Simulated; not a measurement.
Ru₃W (Cu3Au type, space group No. 221) at seven volumes, DFT-PBEsol with PAW potentials, scaled uniformly. One row is withheld.

```csv
V (Å³/atom),P (GPa)
12.654,39.73
13.072,24.21
13.489,?
13.906,0.00
14.323,-9.37
14.740,-17.29
15.158,-23.95
```

Task: Fit the shown pressures and predict the withheld one.

Result: Third-order Birch–Murnaghan: P = (3/2)B₀(x^(7/2) − x^(5/2))[1 + (3/4)(B′ − 4)(x − 1)] with x = (V₀/V)^(2/3). Least squares on the six rows gives V₀ = 13.906 Å³/atom, B₀ = 338.9 GPa, B′ = 4.60. At V = 13.489, x = 1.0205 and P = 11.07 GPa. The run itself gave 11.09 GPa.

Space group Pm-3m (Cu3Au type). A made-up cell: these elements were put on the sites of a structure type; neither database checked (COD, Materials Project) lists it. Whether it is the stable phase at ambient conditions was not checked. The PBEsol relaxation kept the symmetry of its start; its stability against distortions is not shown here. The run is not spin-polarised. Scalar-relativistic: spin–orbit coupling is off unless named, which matters more the heavier the elements.

Potentials: the earlier of the program's two PAW sets. The files were generated under PBE; for other functionals the program regenerates the frozen cores, and for LDA and PBEsol the local potential too.
